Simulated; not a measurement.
NaI (rock salt, Fm-3m) under volume change, plane-wave PAW HSE06, scaled uniformly.

```tsv
V (Å³/atom)	E − E(relaxed) (meV/atom)	P (GPa)	gap on the k-mesh (eV)
31.075	16.3	1.86	4.94
32.099	6.8	1.13	4.84
33.124	1.6	0.52	4.74
34.148	0.0	0.00	4.65
35.173	1.4	-0.44	4.57
36.197	5.4	-0.80	4.49
37.222	11.6	-1.11	4.42
```

Question: What does a third-order Birch–Murnaghan fit give for V₀, B₀ and B′?

Answer: V₀ = 34.15 Å³/atom, B₀ = 15.8 GPa, B′ = 4.7.

Question: How does the gap respond to pressure near equilibrium?

Answer: dE_g/d ln V ≈ -2.9 eV, so dE_g/dP = −(dE_g/d ln V)/B₀ ≈ 180 meV/GPa (for the gap sampled on this mesh).

The cell was relaxed with HSE06 under the symmetry of its start. Spin–orbit coupling is left out wherever it is not named.

Potentials: the later of the program's two PAW sets.
